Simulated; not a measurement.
HSi₄:
```yaml
crystal:
  lattice:
    - [3.87173, 0.00000, 0.00000]
    - [-1.93586, 3.35301, 0.00000]
    - [0.00000, 0.00000, 53.00000]
  atoms:
    - { symbol: Si, position: [0.33333, 0.66667, 0.40381] }
    - { symbol: Si, position: [0.66667, 0.33333, 0.41815] }
    - { symbol: Si, position: [0.66667, 0.33333, 0.46279] }
    - { symbol: Si, position: [0.00000, 0.00000, 0.47767] }
    - { symbol: Si, position: [0.00000, 0.00000, 0.52233] }
    - { symbol: Si, position: [0.33333, 0.66667, 0.53721] }
    - { symbol: Si, position: [0.33333, 0.66667, 0.58185] }
    - { symbol: Si, position: [0.66667, 0.33333, 0.59619] }
    - { symbol: H, position: [0.33333, 0.66667, 0.37542] }
    - { symbol: H, position: [0.66667, 0.33333, 0.62458] }
```
The layer is periodic in x and y and isolated along z.

Relaxed with PBE. Special points in fractions of this cell's reciprocal vectors: Γ (0.000, 0.000, 0.000); M (0.500, 0.000, 0.000); K (0.333, 0.333, 0.000).

**Question.** List the band energies nearest the valence-band maximum at these points for PBE (plane waves, PAW).

**Answer.** In eV from the valence-band maximum; about four levels below and three above (degenerate sets whole), none deeper than 8.9 eV; points with the same levels are listed once.

```tsv
k	below	above
Γ	-0.34 -0.34 0.00 0.00	1.65 1.87 2.25
M	-2.20 -1.69 -1.60 -1.22	1.01 1.41 1.52
K	-3.25 -3.25 -2.21 -2.21 -2.20	2.28 2.33 2.33
```

Space group P-3m1 (diamond (111) sheet of 4 bilayers). The layer was typed in or built on a layer type; whether it exists free-standing was not checked. The PBE relaxation kept the symmetry of its start; whether a distortion lowers the energy is not shown.

Potentials: the later of the program's two PAW sets.
